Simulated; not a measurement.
SnC (CsCl type), relaxed with PBE (plane waves, PAW): a = b = c = 3.1039 Å, α = β = γ = 90.00°.

- ΔH_f (eV/atom) = 2.10
- B₀ by P(V) fit (GPa) = 92.2

Q: The same phase is relaxed and computed with PBEsol in the same code. What are the cell and these values now?

A: a = b = c = 3.0565 Å, α = β = γ = 90.00°.

ΔH_f (eV/atom): 2.03
B₀ by P(V) fit (GPa): 107

Constructed cells (a structure type filled with these elements, in neither database checked): SnC, CsCl type. Unstable at this level: SnC, CsCl type with PBEsol. All cells were relaxed under the symmetry of their starts (and spin orders); stability against distortions was not tested throughout. Spin–orbit coupling is left out wherever it is not named.

Potentials: the earlier of the program's two PAW sets. The files were generated under PBE; for other functionals the program regenerates the frozen cores, and for LDA and PBEsol the local potential too.

The program is a plane-wave DFT code.

Formation energies count from the lowest solids of the elements computed at the same level, not from gases.
